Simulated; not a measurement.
InPt₃C (anti-perovskite, Pm-3m) at seven volumes, DFT-PBE with PAW potentials, scaled uniformly. One row is withheld.

```tsv
V (Å³/atom)	P (GPa)
13.974	23.28
14.435	14.07
14.895	?
15.356	0.00
15.817	-5.31
16.278	-9.72
16.738	-13.35
```

Fit the shown pressures and predict the withheld one.

Third-order Birch–Murnaghan: P = (3/2)B₀(x^(7/2) − x^(5/2))[1 + (3/4)(B′ − 4)(x − 1)] with x = (V₀/V)^(2/3). Least squares on the six rows gives V₀ = 15.356 Å³/atom, B₀ = 193.6 GPa, B′ = 5.15. At V = 14.895, x = 1.0205 and P = 6.38 GPa. The run itself gave 6.39 GPa.

The start of the workflow was typed in or built on a structure type; neither database checked (COD, Materials Project) lists it. Whether it is the stable phase at ambient conditions was not checked. The PBE relaxation kept the symmetry of its start; whether a distortion lowers the energy is not shown. No spin polarisation was allowed. Its formation energy is positive at this level, so the cell may be metastable or incomplete. Spin–orbit coupling is left out wherever it is not named.

Potentials: the earlier of the program's two PAW sets.
